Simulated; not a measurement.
**PaS2 in the CdCl2-type structure**

Level of theory: DFT, PBEsol, scalar-relativistic, collinear spin; plane waves to 420 eV with PAW datasets, 10×10×10 k-mesh, Gaussian smearing of 0.05 eV. The datasets are the program's generated set soft_2.

```
Pa S
1.0
     2.01684    1.16443    5.79701
    -2.01684    1.16443    5.79701
     0.00000   -2.32885    5.79701
Pa S
1 2
Direct
  0.00000 0.00000 0.00000
  0.25519 0.25519 0.25519
  0.74481 0.74481 0.74481
```

The cell came from substitution into a structure type; no database entry of this phase was matched, which doesn't show that none exists.

Magnetic state: ferromagnetic, site spin moments Pa 0.73 μB.

At this volume the pressure is -0.47 GPa; it isn't quite the equilibrium of this level of theory.

Path: Γ–T–H2 | H0–L–Γ–S0 | S2–F–Γ, with Γ = (0.000, 0.000, 0.000), T = (0.500, 0.500, 0.500), H2 = (0.806, 0.194, 0.500), H0 = (0.500, -0.194, 0.194), L = (0.500, 0.000, 0.000), S0 = (0.347, -0.347, 0.000), S2 = (0.653, 0.000, 0.347), F = (0.500, 0.000, 0.500) in reciprocal vectors of the calculation's cell.

Q: Is it a metal or an insulator, and if it has a gap, where are the band edges on this path?

A: A metal: bands cross the Fermi level.

Bands as a text map, energy in eV from the Fermi level (dashes), each leg drawn with the same width, + spin up, o spin down, # both:
```
  5.57 |ooo######   #+oo     #+  +##oo#o#o#+     ########+#  #o
  5.14 |##+++##++###+ ++#ooo#    # +#####+#   o##       +######
  4.71 |    o+  #  #     +++      #  ++ +#  ##+            #++ 
  4.29 |   o+    ##                #o     ##                #  
  3.86 |###+      oooooooooooooooo########oo     ooooooooooo ##
  3.43 |         o++++###########+#o+o   #++###############+#  
  3.00 |ooo      + oo#+++ +++++++  +o+ooo o###   ++++++++ +o #o
  2.57 |+++#o   oo#++oooooooo       +o+++o#o++oooo         +oo+
  2.14 |###o###o##oo#++++++++o     oo#####++  ++++ooo      o###
  1.71 |++++++++##+#o        +ooooo###+++#o       +##o###o####+
  1.29 |ooooo####oo###ooooooo######+##ooo###oooooo############o
  0.86 |#######################ooooo##############ooooooo######
  0.43 |#######################################################
  0.00 |++++++++++o#+++++++++++++++++++++++++++++++++++++++++++
 -0.43 |          ++                                           
 -0.86 |                                                       
 -1.29 |                                                       
 -1.71 |                                                       
 -2.14 |             o                                    o    
 -2.57 |##o        ########oo####oo#########oo#########o##+####
 -3.00 |++##########  ### o##+   #+####+###o## oo#############+
 -3.43 |    +#   #+## oo#### #### # #    +################  #  
 -3.86 |      ###   o###########o  #       ########oooooo###   
 -4.29 |      o######################     #+#+###  ++++++###o  
 -4.71 |#############o######      oo+############o        #####
 -5.14 |  o##       ++      ######++#o   #+      +##     #  #o 
 -5.57 |##+                          +###           #####    +#
 -6.00 |                                                       
        Γ      T      HH       L       Γ       SS      F      Γ
```

Formal charges Pa⁴⁺, S²⁻ leave Pa⁴⁺ with an open 5f¹ shell. Nothing in this functional splits the part-filled shell enough, so f states lie at the Fermi level.

Without a U or exact exchange the f states pile up at the Fermi level, so the metal found here may be the functional's error. These numbers lack spin–orbit coupling. The run wasn't fully tested for a lower electronic state. Site moments are of spin, integrated over atomic spheres. The structure is layered, and this functional has no dispersion term, so the layers' spacing is poorly fixed, often too long, and so is what hangs on it. Only parallel moments were tried, so the real magnetic order may be another.

Time and hardware: a run of the calculation behind this (3 atoms in its input, 3 SCF iterations) took 29 s of wall time on 4 threads (processor not recorded). Command: `dft run input.yaml --threads 4 --pin off --max-ram 4096MiB --backend cpu --events-out ev --progress --plain --runs-dir out`. The program was a development build.
